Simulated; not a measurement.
The calculation used an electronic-structure code, DFT PBE, scalar-relativistic, plane waves, PAW. All cells share a 420 eV cutoff and Γ-centred k meshes spaced at most about 0.3 Å⁻¹ (about 0.25 or finer for metals, 2π included). No spin polarisation.

All energies are static (0 K, no zero-point motion).

Two relaxed structures of SrYN:

A.

```cif
data_structure
_symmetry_space_group_name_H-M 'P4/nmm:1'
_symmetry_Int_Tables_number 129
_cell_length_a 3.8693
_cell_length_b 3.8693
_cell_length_c 9.9456
_cell_angle_alpha 90.000
_cell_angle_beta 90.000
_cell_angle_gamma 90.000
_cell_volume 148.90
loop_
_atom_site_label
_atom_site_type_symbol
_atom_site_symmetry_multiplicity
_atom_site_Wyckoff_symbol
_atom_site_fract_x
_atom_site_fract_y
_atom_site_fract_z
_atom_site_occupancy
Sr1 Sr 2 c 0.50000 0.00000 0.61971 1
Y1 Y 2 c 0.00000 0.50000 0.86486 1
N1 N 2 c 0.00000 0.50000 0.65480 1
```

B.

```cif
data_structure
_symmetry_space_group_name_H-M 'P4_2/mmc'
_symmetry_Int_Tables_number 131
_cell_length_a 4.4901
_cell_length_b 4.4901
_cell_length_c 7.7171
_cell_angle_alpha 90.000
_cell_angle_beta 90.000
_cell_angle_gamma 90.000
_cell_volume 155.58
loop_
_atom_site_label
_atom_site_type_symbol
_atom_site_symmetry_multiplicity
_atom_site_Wyckoff_symbol
_atom_site_fract_x
_atom_site_fract_y
_atom_site_fract_z
_atom_site_occupancy
Sr1 Sr 2 e 0.00000 0.00000 0.75000 1
Y1 Y 2 b 0.50000 0.50000 0.00000 1
N1 N 2 c 0.50000 0.00000 0.50000 1
```

Question: Which form is favoured at zero pressure, and by what margin per atom?

Answer: A is lower, by 145 meV/atom. A has space group P4/nmm (No. 129), 24.8 Å³/atom and no gap on its mesh; B has space group P4_2/mmc (No. 131), 25.9 Å³/atom and no gap. Counting N atoms around Sr and Y (those within 1.25 times the shortest such distance or 1.15 times the sum of covalent radii), A has Sr 5, Y 1 and B has Sr 4, Y 2. The denser one is the lower, and pressure would at first widen the difference. Both come from invented guesses.

Cells relaxed within their symmetry can be saddle points.
